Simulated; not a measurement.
Level: r2SCAN, no spin polarisation; 500 eV; 3×3×2 (shifted by 0.5, 0, 0 steps) mesh; fermi-dirac occupations (width 0.1 eV); the program, fixed geometry.

Computed maps in the lattice plane spanned by a (left to right, 6.78 Å, 21 points from zero) and b (bottom to top, 6.83 Å, 21 points from zero), 120° apart, at height 0.051 along c. The fields are smooth PAW ones with compensation charges, not the true ones near nuclei.

Valence density. Digits on a logarithmic scale: 0 up to 0.03 e/Å³, each further digit a factor of 1.6, 9 from 1.3 e/Å³ up:
```
012345665433344544321
123455654433455543211
234556654344566654322
345666654456787654333
555666544467997655555
556665444568987666676
655554444567776679997
554443334566666799997
543333334445556999996
433333334444457999975
433334444333457999754
444444444333456776555
655555544444555555566
765555544555555556788
865555555677655568999
765555567998655579999
654444579999655699998
443345699997545699986
322235799986445678754
211235789754334565543
111245666543334554321
```

Q: The cell is CsGa7. Which atoms lie within 0.2 Å of this plane, and where (fractions of a and b)?

A: Ga at (0.87, 0.22), Ga at (0.42, 0.15), Ga at (0.81, 0.57). The whole cell:
```xyz
16
Lattice="6.7822 -0.0304 0.0127 -3.4174 5.9127 0.0224 -3.3816 2.0288 9.8109" Properties=species:S:1:pos:R:3 pbc="T T T"
Cs   -3.5433    5.8917    5.7765
Cs    3.4249    1.9735    4.1665
Ga   -4.7600    6.6787    9.4086
Ga   -3.3019    4.1924    9.1767
Ga   -2.1241    6.5035    9.7237
Ga    4.9755    1.3699    0.4328
Ga    2.1370    1.0000    0.7055
Ga    3.3702    3.4516    0.5246
Ga   -0.2899    3.9923    3.9611
Ga   -0.1153    3.8852    6.4468
Ga   -1.7611    4.9471    2.0993
Ga    0.0285    1.8668    2.1983
Ga    1.6227    4.6985    2.2056
Ga    2.0345    2.8521    7.5407
Ga   -2.1597    2.9361    7.6124
Ga    0.0358    5.9850    7.5486
```

Origin: a known structure type with other elements, at an estimated volume, so it need not be a known compound. Caveats: the k mesh is coarse if the cell is a metal; atoms or cell far from equilibrium.

The run behind this (16 atoms in its input) took 5.4 min of wall time on one thread (processor not recorded). The program was a development build.
